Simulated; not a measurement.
TiO2 (anatase, space group No. 141) under volume change, DFT-PBE with PAW potentials, shape and atoms relaxed at each volume.

```json
[
 {"V (Å³/atom)": "10.617", "E − E(relaxed) (meV/atom)": "[?]", "P (GPa)": "[?]", "gap on the k-mesh (eV)": "[?]"},
 {"V (Å³/atom)": "10.967", "E − E(relaxed) (meV/atom)": "24.4", "P (GPa)": "11.50", "gap on the k-mesh (eV)": "2.08"},
 {"V (Å³/atom)": "11.317", "E − E(relaxed) (meV/atom)": "5.9", "P (GPa)": "5.51", "gap on the k-mesh (eV)": "2.12"},
 {"V (Å³/atom)": "11.667", "E − E(relaxed) (meV/atom)": "0.0", "P (GPa)": "0.00", "gap on the k-mesh (eV)": "2.14"},
 {"V (Å³/atom)": "12.017", "E − E(relaxed) (meV/atom)": "[?]", "P (GPa)": "[?]", "gap on the k-mesh (eV)": "[?]"},
 {"V (Å³/atom)": "12.367", "E − E(relaxed) (meV/atom)": "21.1", "P (GPa)": "-9.29", "gap on the k-mesh (eV)": "2.13"},
 {"V (Å³/atom)": "12.717", "E − E(relaxed) (meV/atom)": "45.6", "P (GPa)": "-13.09", "gap on the k-mesh (eV)": "2.10"}
]
```

**Question.** What belongs in the gaps?

**Answer.** 
- 12.017, E − E(relaxed) (meV/atom): 5.5
- 12.017, P (GPa): -4.92
- 12.017, gap on the k-mesh (eV): 2.14
- 10.617, E − E(relaxed) (meV/atom): 56.5
- 10.617, P (GPa): 18.05
- 10.617, gap on the k-mesh (eV): 1.99

**Question.** What does a third-order Birch–Murnaghan fit give for V₀, B₀ and B′?

**Answer.** V₀ = 11.67 Å³/atom, B₀ = 171 GPa, B′ = 2.5.

Space group I4_1/amd (anatase). Symmetry was held in the PBE relaxation. The run is not spin-polarised.

Potentials: the earlier of the program's two PAW sets.
